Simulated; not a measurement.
CsHO:
```cif
data_H4Cs4O4
_chemical_formula_sum 'Cs4 H4 O4'
_space_group_name_H-M_alt 'Cmc21'
_space_group_IT_number 36
_space_group_name_Hall 'C 2c -2'
_cell_length_a 4.33187
_cell_length_b 11.42143
_cell_length_c 4.49940
_cell_angle_alpha 90.000
_cell_angle_beta 90.000
_cell_angle_gamma 90.000
loop_
_atom_site_label
_atom_site_type_symbol
_atom_site_symmetry_multiplicity
_atom_site_Wyckoff_symbol
_atom_site_fract_x
_atom_site_fract_y
_atom_site_fract_z
_atom_site_occupancy
Cs1 Cs 4 a 0.00000 0.13838 0.73370 1
H1 H 4 a 0.00000 0.53488 0.11061 1
O1 O 4 a 0.00000 0.59408 0.26540 1
```
(The calculation used a cell of 6 atoms; values per cell refer to that cell.)

Relaxed at zero pressure with r²SCAN (plane waves, PAW).

### Question
The volume is lowered by 6 % and shape and atoms relax at that volume. What pressure results, and how do the axes share the change?

### Answer
1.6 GPa; a -1.8 %, b -2.1 %, c -2.2 %; the energy rises by 5 meV/atom.

### Question
The gap sampled on the k-mesh is 4.55 eV before. And after?

### Answer
4.46 eV.

### Question
Give the new structure.

### Answer

Space group Cmc2₁ (No. 36); a = 4.253 Å, b = 11.187 Å, c = 4.398 Å, α = β = γ = 90.00°

```
atom  site  symmetry       x       y       z
----  ----  --------  ------  ------  ------
Cs      4a       m..  0.0000  0.1396  0.7404
H       4a       m..  0.0000  0.5313  0.1037
O       4a       m..  0.0000  0.5905  0.2657
```

The phase is kept; no other phase was compared at this pressure.

Space group Cmc2_1. The workflow started from a Materials Project entry (that database holds measured and hypothetical structures alike); the Crystallography Open Database copy checked does not list it. Whether it is the stable phase at ambient conditions was not checked. The r²SCAN relaxation kept the symmetry of its start; its stability against distortions is not shown here. Spin–orbit coupling is left out wherever it is not named.

Potentials: the later of the program's two PAW sets.
